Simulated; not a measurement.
Relaxed-ion elastic tensor of AlN (zinc blende, space group No. 216) in GPa (Voigt order), the unnamed program at the LDA level (PAW); density 3.33 g/cm³, 10.23 Å³ per atom.

```json
[
 {"": "1", "1": "300", "2": "165", "3": "165", "4": "0.0", "5": "0.0", "6": "0.0"},
 {"": "2", "1": "165", "2": "300", "3": "165", "4": "0.0", "5": "0.0", "6": "0.0"},
 {"": "3", "1": "165", "2": "165", "3": "300", "4": "0.0", "5": "0.0", "6": "0.0"},
 {"": "4", "1": "0.0", "2": "0.0", "3": "0.0", "4": "187", "5": "0.0", "6": "0.0"},
 {"": "5", "1": "0.0", "2": "0.0", "3": "0.0", "4": "0.0", "5": "187", "6": "0.0"},
 {"": "6", "1": "0.0", "2": "0.0", "3": "0.0", "4": "0.0", "5": "0.0", "6": "187"}
]
```

Problem. Is the crystal mechanically stable?

Solution. Yes: the smallest eigenvalue of C is 134 GPa.

Problem. Work out the Voigt, Reuss and Hill averages.

Solution. K_V = 210, K_R = 210, K_H = 210; G_V = 139, G_R = 109, G_H = 124 GPa.

Problem. Give Young's modulus, Poisson's ratio, Pugh's ratio and the universal anisotropy index.

Solution. E = 9KG/(3K + G) = 311 GPa; ν = 0.25; K/G = 1.69 (near the Pugh limit of 1.75, no verdict); A_U = 5G_V/G_R + K_V/K_R − 6 = 1.38.

Problem. Estimate the sound speeds and the Debye temperature.

Solution. v_l = √((K + 4G/3)/ρ) = 10600 m/s, v_t = √(G/ρ) = 6110 m/s, mean 6790 m/s; Θ = (h/k)(3n/4πV)^(1/3) v_m = 931 K.

Problem. Give the Zener ratio and Young's modulus along [100], [110] and [111].

Solution. A = 2C44/(C11 − C12) = 2.79; 1/E = S11 − 2(S11 − S12 − S44/2)Γ with Γ = 0, 1/4, 1/3 gives 182, 322, 433 GPa.

Space group F-43m (zinc blende). The LDA relaxation kept the symmetry of its start.

Potentials: the earlier of the program's two PAW sets. The files were generated under PBE; for other functionals the program regenerates the frozen cores, and for LDA and PBEsol the local potential too.
